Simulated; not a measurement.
Relaxing a structure of ScAu

The start is a generated cell, ScAu placed in the AFLOW prototype AB_mC8_15_c_e (B26, as in CuO). Cell shape, volume and atoms are optimised at zero target pressure with PBEsol (plane waves to 420 eV, PAW, scalar-relativistic). The first steps use a coarse 9×9×6 k-mesh.

Starting cell:
```
ScAu
1.0
    3.04444    -2.22472     0.00000
    3.04444     2.22472     0.00000
   -2.72092     0.00000     5.75436
Sc Au
2 2
Direct
  0.50000   0.50000   0.00000
  0.50000   0.50000   0.50000
  0.16840   0.83160   0.25000
  0.83160   0.16840   0.75000
```

Q: Does the structure survive the relaxation? Give the final space group.

A: The space group goes from C2/c (No. 15) to Pm-3m (No. 221); the end is CsCl type, with 2 atoms in the primitive cell.

Q: How much energy is released per atom?

A: About 1.7 eV/atom.

Q: How do the shortest distances between atoms change?

A: The closest pairs of elements (up to four, under 3.6 Å), start → end: Au–Sc 2.17 → 2.91 Å; Sc–Sc 3.18 → 3.35 Å; Au–Au 3.41 → 3.35 Å.

Q: What does it relax into? Give the structure.

A: 
Space group Pm-3m (No. 221); a = b = c = 3.356 Å, α = β = γ = 90.00°

```csv
atom,site,symmetry,x,y,z
Sc,1b,m-3m,0.5000,0.5000,0.5000
Au,1a,m-3m,0.0000,0.0000,0.0000
```

Final values are on a 14×14×14 k-mesh of the relaxed cell. The start holds a very short contact (Sc–Au 2.17 Å). No spin polarisation in the result.

The run could not lose the symmetry of its start.
